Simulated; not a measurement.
## Property card for two-dimensional CuW

CuW:
```
CuW
1.0
    2.42355     0.00000     0.00000
    0.00000     4.58186     0.00000
    0.00000     0.00000    26.00000
Cu W
1 1
Direct
  0.00000   0.00000   0.50000
  0.50000   0.50000   0.50000
```
Free-standing layer in the xy plane with vacuum along z and no interaction between images.

Method: PBE in a plane-wave PAW code. Lattice and atoms are relaxed at this level; other levels are named.

### Structure

```yaml
In-plane lattice: a = 2.424 Å, b = 4.582 Å
distance_between_the_outermost_nuclei: 0.00 Å
```

### Electronic structure

```yaml
electronic_character: metallic
work_function: 5.22 eV
```

Space group Pmmm. The layer was typed in or built on a layer type; whether it exists free-standing was not checked. It is flat by the symmetry kept. Symmetry was held in the PBE relaxation; its stability against distortions is not shown here. The run is not spin-polarised. Scalar-relativistic: spin–orbit coupling is off unless named, which matters more the heavier the elements.

Potentials: the later of the program's two PAW sets.
